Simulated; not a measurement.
Input:

HfSiO4:
Space group I4₁/amd, origin choice 1 (No. 141); a = b = 6.647 Å, c = 6.015 Å, α = β = γ = 90.00°

```
atom  site  symmetry       x       y       z
----  ----  --------  ------  ------  ------
Hf      4a      -4m2  0.0000  0.0000  0.0000
Si      4b      -4m2  0.0000  0.0000  0.5000
O      16h       .m.  0.3158  0.0000  0.0689
```
(The calculation used a cell of 12 atoms; values per cell refer to that cell.)

This is the PBE-relaxed structure.

Problem. All from PBE (plane waves, PAW), unless another level is named. Estimate the smallest direct gap on the standard path.

Solution. 5.64 eV.

Problem. Give the band gap.

Solution. 5.31 eV (indirect).

Problem. And the formation energy from the elements (no fitted shifts)?

Solution. -3.12 eV/atom.

Problem. What about the valence-band maximum?

Solution. on the Γ–Z line, 14 % of the way from Γ.

Space group I4_1/amd. The PBE relaxation kept the symmetry of its start. No spin polarisation was allowed. The references are the lowest solids computed at this level, not always the standard phases (solids in place of the gases). Spin–orbit coupling is left out wherever it is not named.

Potentials: the earlier of the program's two PAW sets.
